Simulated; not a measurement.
# Scan of one atom of the cell for Bi2Se3 (Bi2Te3 type, space group R-3m)

Relaxed Bi2Se3 (Bi2Te3 type, space group R-3m):

```yaml
crystal:
  lattice:
    - [2.04070, 1.17820, 9.22188]
    - [-2.04070, 1.17820, 9.22188]
    - [0.00000, -2.35639, 9.22188]
  atoms:
    - { symbol: Bi, position: [0.40185, 0.40185, 0.40185] }
    - { symbol: Bi, position: [0.59815, 0.59815, 0.59815] }
    - { symbol: Se, position: [0.00000, 0.00000, 0.00000] }
    - { symbol: Se, position: [0.20782, 0.20782, 0.20782] }
    - { symbol: Se, position: [0.79218, 0.79218, 0.79218] }
```

In each cell atom 1 (Bi, nearest neighbour Se at 2.835 Å; its periodic images, 4.08 Å or more away, move with it) moves by s·(0.577, 0.577, 0.577) (along Cartesian [111]), the rest being held.

These are PBEsol-D3(BJ) (plane waves to 420 eV, PAW, scalar-relativistic) values and carry that method's errors. k mesh 8×8×8 (Γ-centred), Fermi-Dirac smearing 0.05 eV. The energy includes the smearing's −TS. Compression counts positive. With partly filled bands, energies and forces of such displacements shift with the k mesh and the smearing. F∥ is the force on the atom along that direction. F⊥ is the part of the force across the line. At this level undisplaced Bi2Se3 has a gap of only 0.03 eV (at Γ), less than the smearing width. Bi2Se3 was relaxed with its symmetry unable to fall. Spin-orbit coupling is left out, though Bi is heavy. The zero of ΔE is the undisplaced structure.

| s (Å) | ΔE (meV/cell) | |F⊥| (eV/Å) | F∥ (eV/Å) | P (GPa) |
|---|---|---|---|---|
| -0.570 | 837 | 1.614 | 3.060 | 2.1 |
| -0.456 | 529 | 1.250 | 2.359 | 1.1 |
| -0.342 | 297 | 0.928 | 1.733 | 0.5 |
| -0.228 | 132 | 0.618 | 1.151 | 0.1 |
| -0.114 | 34 | 0.311 | 0.584 | -0.1 |
| 0.000 | 0 | 0.001 | 0.000 | 0.0 |
| 0.114 | 36 | 0.321 | -0.636 | 0.3 |
| 0.228 | 148 | 0.661 | -1.358 | 1.0 |
| 0.342 | 349 | 1.034 | -2.194 | 1.9 |
| 0.456 | 653 | 1.474 | -3.158 | 3.0 |
| 0.570 | 1074 | 2.038 | -4.248 | 4.5 |

Derived quantities:

| Item | Value |
|---|---|
| Energy at s = 0.570 Å | 1074 meV/cell |
| Force along the line at s = -0.570 Å | 3.06 eV/Å |
| Symmetry of the curve | not even: the positive side lies higher at ±0.570 Å |
| Shape of the curve | a single well with its minimum at or next to zero displacement |
| Force constant k = d²E/ds² at s = 0 (finite differences) | 5.30 eV/Å² |
| Harmonic estimate at s = 0.570 Å | ½ks² = 861 meV/cell against the computed 1074 meV/cell, so the well is stiffer than harmonic there |

The 11 points together took very roughly 8 core-minutes.

(For displaced atoms, the force is minus the slope of the energy, and its curvature is a force constant, which sets phonon frequencies.)
